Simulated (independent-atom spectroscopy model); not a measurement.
## Ion backscattering of TiSiCu

Material: TiSiCu, density 5.68 g/cm³ (from a DFT-relaxed cell). Calculated for a thin film: kinematic factor at the mean atomic weight, Rutherford cross section in the laboratory frame with L'Ecuyer screening, area = atoms × cross section. Energy loss, isotope splitting and nuclear resonances are left out, resolution is ideal, and atoms about as light as the ion give no peak.

Input settings:

```yaml
task: "rbs"
elements: ["Ti", "Si", "Cu"]
counts: [1, 1, 1]
density: 5.68   # g/cm^3
ion: "He"
ion_energy: 1.5   # MeV
scattering_angle: 170   # deg
```

Conditions: 1.5 MeV ⁴He ions, scattering angle 170°.

| energy (keV) | assignment | relative intensity | kinematic factor | cross section (b/sr) |
| --- | --- | --- | --- | --- |
| 849 | Si | 22.6 | 0.5657 | 0.439 |
| 1075 | Ti | 57.3 | 0.7170 | 1.11 |
| 1168 | Cu | 100.0 | 0.7785 | 1.94 |

Question: How do the shares of the listed intensity compare with the atomic fractions?

Answer: Cu: 55.6 % of the intensity, 33.3 % of the atoms; Ti: 31.8 % of the intensity, 33.3 % of the atoms; Si: 12.6 % of the intensity, 33.3 % of the atoms. The Rutherford cross section grows roughly as Z².
